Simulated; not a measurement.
According to DFT-PBEsol with PAW potentials, WS in the hexagonal phase (P-6m2; W on 1a, S on 1d) relaxes to a = 3.079 Å, c = 3.425 Å. W has 6 nearest neighbours from 2.47 Å (trigonal prismatic); S has 6 nearest neighbours from 2.47 Å (trigonal prismatic). Its formation energy from the elements is 0.001 eV/atom, with no fitted shifts.

Electronic character: metallic (no gap). Gap from PBEsol with spin–orbit coupling: none (metallic). The magnetic state found is non-magnetic (starting moments vanished).

The bulk modulus is 236 GPa. The highest mode at Γ lies at 317 cm⁻¹.

The start of the workflow was typed in or built on a structure type; neither database checked (COD, Materials Project) lists it. Its standing as an ambient phase is unchecked. The PBEsol relaxation kept the symmetry of its start; whether a distortion lowers the energy is not shown. The workflow began spin-polarised and lost its moments. As this level gives no gap, phonon frequencies hold no LO–TO term and depend on the k-mesh and smearing (Fermi–Dirac, 0.1 eV here). The references are the lowest solids computed at this level, not always the standard phases. Scalar-relativistic: spin–orbit coupling is off unless named, which matters more the heavier the elements.

Potentials: the earlier of the program's two PAW sets. The files were generated under PBE; for other functionals the program regenerates the frozen cores, and for LDA and PBEsol the local potential too.
